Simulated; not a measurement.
**MgH$_{2}$Cl$_{2}$O: what it costs to drive out H2O**

Method: DFT PBE+D3(BJ), scalar-relativistic, plane waves, PAW.

Cutoff 420 eV; k points 2×6×2 on the computed 24-atom cell (Γ-centred); Gaussian smearing, width 0.02 eV; no spin polarisation for the host; each changed cell takes a mesh and smearing chosen by its own gap and starts from the host's moments or customary ones, or runs without spin. Cells and atoms are relaxed to the nearest stationary point that keeps the symmetry of their start (forces under 0.02 to 0.04 eV/Å, stress under 0.1 to 0.2 GPa); energies are at zero smearing, without zero-point or thermal terms.

Relaxed crystal, with 4 H2O in the cell:

```xyz
24
Lattice="8.8472 0.0000 0.0000 0.0000 3.6297 0.0000 0.0000 0.0000 11.2961" Properties=species:S:1:pos:R:3 pbc="T T T"
Mg    1.6299    0.9074    0.2150
Mg    2.7938    2.7223    5.8630
Mg    6.0535    0.9074    5.4331
Mg    7.2174    2.7223   11.0811
H     2.7655    0.9074    2.6437
H     1.6582    2.7223    8.2917
H     7.1891    0.9074    3.0044
H     6.0818    2.7223    8.6524
H     3.9733    0.9074    1.6002
H     0.4504    2.7223    7.2483
H     8.3969    0.9074    4.0478
H     4.8740    2.7223    9.6959
Cl    2.7380    2.7223   10.2139
Cl    1.6856    0.9074    4.5659
Cl    7.1616    2.7223    6.7302
Cl    6.1093    0.9074    1.0822
Cl    0.3137    2.7223    1.4185
Cl    4.1099    0.9074    7.0665
Cl    4.7374    2.7223    4.2296
Cl    8.5335    0.9074    9.8776
O     2.9963    0.9074    1.6885
O     1.4273    2.7223    7.3366
O     7.4199    0.9074    3.9595
O     5.8509    2.7223    9.6076
```

Cases: (1) atoms 5, 6, 7, 8, 9, 10, 11, 12, 21, 22, 23, 24 removed; (2) atoms 5, 9, 21 removed; (3) atoms 5, 7, 9, 11, 21, 23 removed.

Q: What does it cost to move each H2O into the gas, before and after the rest relaxes?

A:
```
case H2O removed left frozen (eV each) relaxed (eV each) relaxed (kJ/mol)  ΔV (%) space group gap (eV)
   1            4       MgCl2              1.54               0.90                87   -25.3         Cmce      5.57
   2            1  Mg4H6Cl8O3              1.69               1.44               138    -1.2           Pm      4.96
   3            2   Mg2H2Cl4O              1.68               1.42               137    -5.6       Pmc2_1      4.84
```

The emptied cells are the nearest stationary points found and need not be the stable phases of those compositions.

Cost: 4 runs of about 5.1 core-minutes in all, on Intel Xeon 6975P-C (Granite Rapids) (shared hosts).